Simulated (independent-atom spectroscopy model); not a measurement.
# X-ray reflectivity of Al₂O₃ / SrTiO₃

Simulated: specular X-ray reflectivity by Parratt recursion with Névot-Croce roughness and Henke factors; no beam divergence or background; θ is the grazing angle of incidence, not 2θ. Photon energy 10000 eV; layers from the top.

```tsv
layer	density (g/cm³)	thickness (nm)	roughness of its top (nm)
Al₂O₃	3.76	26.1	0.95
SrTiO₃	5.12	substrate	0.33
```

```
θ (°)  log₁₀ R
 0.08     0.00
 0.11     0.00
 0.14    -0.01
 0.17    -0.01
  0.2    -0.01
 0.23    -0.06
 0.26    -0.49
 0.29    -1.42
 0.32    -1.80
 0.35    -1.58
 0.38    -1.98
 0.41    -2.69
 0.44    -2.37
 0.47    -2.33
  0.5    -2.73
 0.53    -3.36
 0.56    -3.00
 0.59    -2.90
 0.62    -3.22
 0.65    -3.97
 0.68    -3.65
 0.71    -3.41
 0.74    -3.61
 0.77    -4.35
  0.8    -4.42
 0.83    -3.93
 0.86    -3.97
 0.89    -4.51
 0.92    -5.61
 0.95    -4.51
 0.98    -4.35
 1.01    -4.66
 1.04    -6.02
 1.07    -5.23
  1.1    -4.78
 1.13    -4.88
 1.16    -5.52
 1.19    -6.09
 1.22    -5.27
 1.25    -5.17
```

The reflectivity stays below one half from 0.26° on. Away from its ends the grid shows 8 minima deeper than 0.02 in log₁₀ R, and log₁₀ R is -5.2 at 1.25°.
